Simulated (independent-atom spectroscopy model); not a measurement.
**X-ray reflectivity of WS₂ / TiN / GaAs**

Calculated: specular X-ray reflectivity by Parratt recursion with Névot-Croce roughness and Henke factors; no beam divergence or background; θ is the grazing angle of incidence, not 2θ. Photon energy 17479.3 eV; layers from the top.

```
layer  density (g/cm³)  thickness (nm)  roughness of its top (nm)
  WS₂             6.96            22.1                       0.25
  TiN              5.2            1.74                       0.58
 GaAs             5.32       substrate                       0.58
```

(θ (°), log₁₀ R): (0.070, -0.03), (0.090, -0.04), (0.110, -0.05), (0.130, -0.08), (0.150, -0.14), (0.170, -0.47), (0.190, -1.13), (0.210, -1.19), (0.230, -1.54), (0.250, -1.85), (0.270, -1.85), (0.290, -1.99), (0.310, -2.27), (0.330, -2.42), (0.350, -2.40), (0.370, -2.50), (0.390, -2.71), (0.410, -2.86), (0.430, -2.85), (0.450, -2.88), (0.470, -3.04), (0.490, -3.21), (0.510, -3.23), (0.530, -3.21), (0.550, -3.30), (0.570, -3.48), (0.590, -3.57), (0.610, -3.52), (0.630, -3.55), (0.650, -3.69), (0.670, -3.84), (0.690, -3.82), (0.710, -3.79), (0.730, -3.88), (0.750, -4.04), (0.770, -4.09), (0.790, -4.05), (0.810, -4.07), (0.830, -4.21), (0.850, -4.32)

The reflectivity stays below one half from 0.17° on. Away from its ends the grid shows 4 minima deeper than 0.02 in log₁₀ R, and log₁₀ R is -4.3 at 0.85°.
